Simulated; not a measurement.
Relaxed InI (space group Cmcm):

```xyz
4
Lattice="2.4357 -6.5206 0.0000 2.4357 6.5206 0.0000 0.0000 0.0000 4.9326" Properties=species:S:1:pos:R:3 pbc="T T T"
In     2.4357     1.3802     3.6994
In     2.4357    -1.3802     1.2331
I      2.4357     4.6466     3.6994
I      2.4357    -4.6466     1.2331
```

In this cell atom 3 (I, nearest neighbour In at 3.266 Å; its periodic images, 4.9 Å or more away, move with it) is moved by s along Cartesian [110], unit vector (0.707, 0.707, 0.000); all other atoms and the cell stay fixed.

Method: PBE (plane waves to 420 eV, PAW, scalar-relativistic). k mesh 6×6×6 (Γ-centred), Fermi-Dirac smearing 0.05 eV. E stands for the smeared free energy. Compression counts positive. F∥ is the force on the atom along that direction. F⊥ is the part of the force across the line. InI was relaxed with its symmetry unable to fall. Spin-orbit coupling is left out, though I is heavy. ΔE is measured from the undisplaced structure.

```csv
s (Å),ΔE (eV/cell),P (GPa),|F⊥| (eV/Å),F∥ (eV/Å)
-0.650,0.303,1.47,0.621,1.087
-0.520,0.181,0.98,0.386,0.793
-0.390,0.095,0.59,0.220,0.538
-0.260,0.039,0.30,0.109,0.324
-0.130,0.009,0.10,0.039,0.147
0.000,0.000,0.00,0.001,0.001
0.130,0.008,-0.01,0.014,-0.124
0.260,0.032,0.08,0.009,-0.239
0.390,0.070,0.27,0.014,-0.358
0.520,0.126,0.56,0.054,-0.495
0.650,0.201,0.95,0.111,-0.666
```

Key numbers:

```
Property                                                                                                                                             Value
--------------------------------------------------------  ------------------------------------------------------------------------------------------------
Energy at s = 0.650 Å                                                                                                                         201 meV/cell
Force along the line at s = -0.650 Å                                                                                                             1.09 eV/Å
Symmetry of the curve                                                                                  not even: the negative side lies higher at ±0.650 Å
Shape of the curve                                                                          a single well with its minimum at or next to zero displacement
Force constant k = d²E/ds² at s = 0 (finite differences)                                                                                        1.03 eV/Å²
Harmonic estimate at the end of the scan                  ½ks² = 217 meV/cell against the computed 201 meV/cell, so the well is softer than harmonic there
```

The 11 points together took around 3 core-minutes (rough).

(For displaced atoms, the force is minus the slope of the energy, and its curvature is a force constant, which sets phonon frequencies.)
